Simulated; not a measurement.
An input:

Input:
```yaml
crystal:
  lattice:
    - [2.3054451525, 4.5740911637, 0.0]
    - [-2.3054451525, 4.5740911637, 0.0]
    - [-1.5535286846, 0.0, 3.2448974535]
  atoms:
    - { symbol: C, position: [0.7848314614, 0.8238809224, 0.4484953598] }
    - { symbol: C, position: [0.2151685386, 0.1761190776, 0.5515046402] }
    - { symbol: C, position: [0.8238809224, 0.7848314614, 0.0515046402] }
    - { symbol: C, position: [0.1761190776, 0.2151685386, 0.9484953598] }
    - { symbol: C, position: [0.0933728646, 0.5692426776, 0.8786905168] }
    - { symbol: C, position: [0.9066271354, 0.4307573224, 0.1213094832] }
    - { symbol: C, position: [0.5692426776, 0.0933728646, 0.6213094832] }
    - { symbol: C, position: [0.4307573224, 0.9066271354, 0.3786905168] }
kpoints:
  mp_grid: { grid: [6, 6, 7] }
basis: { xc_grid: 2 }
hamiltonian:
  xc: pbesol
  pseudopotentials: { paw: { folder: ./paw }, kind: paw }
scf:
  occupations: { method: fixed }
output:
  optics: { e_range: [0.0, 15.0], de: 0.05, sigma: 0.1, bands: { spectra_wanted_up_to: 12 eV } }
```

How many symmetry operations and irreducible k-points will the run report?

4 operations, 76 of 252 k-points.

With a cutoff of 420 eV, how many plane waves at Γ?

1341.

It took about 100 core-seconds (a rough figure) on shared server cores.

Space group C2/c. The start of the workflow was typed in or built on a structure type; neither database checked (COD, Materials Project) lists it. It is not the phase usual at ambient conditions (space group No. 194, 227). Symmetry was held in the PBEsol relaxation. At this level the phase is mechanically unstable. The volume moved by 100 % from the start of the relaxation.

Potentials: the earlier of the program's two PAW sets. The files were generated under PBE; for other functionals the program regenerates the frozen cores, and for LDA and PBEsol the local potential too.

The program is a plane-wave DFT code.
